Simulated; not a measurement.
Cs$_{2}$KMnF$_{6}$:
```cif
data_Cs2F6KMn
_chemical_formula_sum 'K1 Cs2 Mn1 F6'
_space_group_name_H-M_alt 'P 1'
_space_group_IT_number 1
_cell_length_a 6.44526
_cell_length_b 6.44526
_cell_length_c 6.44526
_cell_angle_alpha 121.616
_cell_angle_beta 121.616
_cell_angle_gamma 87.223
loop_
_space_group_symop_operation_xyz
  'x, y, z'
loop_
_atom_site_label
_atom_site_type_symbol
_atom_site_fract_x
_atom_site_fract_y
_atom_site_fract_z
_atom_site_occupancy
K1 K 0.50000 0.50000 0.00000 1
Cs1 Cs 0.75000 0.25000 0.50000 1
Cs2 Cs 0.25000 0.75000 0.50000 1
Mn1 Mn 0.00000 0.00000 0.00000 1
F1 F 0.77431 0.77431 0.00000 1
F2 F 0.22569 0.22569 0.00000 1
F3 F 0.78971 0.78971 0.57943 1
F4 F 0.21029 0.21029 0.42057 1
F5 F 0.78971 0.21029 0.00000 1
F6 F 0.21029 0.78971 0.00000 1
```
The run started spin-polarised and ended ferromagnetic.

Relaxed with r²SCAN.

Problem. Tabulate the valence density and the electron localisation function along the shortest K–F contact (2.56 Å), r²SCAN (plane waves, PAW).

Solution. 

```tsv
distance from K (Å)	density (e/Å³)	ELF
0.26	4.17	0.69
0.38	3.87	0.81
0.51	3.13	0.86
0.64	2.18	0.88
0.77	1.33	0.86
0.90	0.73	0.78
1.02	0.39	0.50
1.15	0.21	0.14
1.28	0.15	0.04
1.41	0.16	0.06
1.54	0.23	0.23
1.66	0.41	0.55
1.79	0.80	0.74
1.92	1.61	0.80
2.05	3.37	0.81
2.18	6.35	0.76
2.30	9.95	0.64
```

The density is the valence pseudo-density with augmentation charge, so density and ELF within about 1 Å of a nucleus are not all-electron values.

Space group I4/mmm. The workflow started from a Materials Project entry (that database holds measured and hypothetical structures alike); the Crystallography Open Database copy checked does not list it. COD files the formula under space group No. 225, so this cell is another polymorph or a model. Whether it is the stable phase at ambient conditions was not checked. The r²SCAN relaxation kept the symmetry of its start; its stability against distortions is not shown here. The final state is ferromagnetic, the only order run, not a proven ground state. The cell computed holds one magnetic atom, so no antiferromagnetic order was within reach. Other orbital occupations within this spin state were not tried. No Hubbard U is applied. Spin–orbit coupling is left out wherever it is not named.

Potentials: the later of the program's two PAW sets.
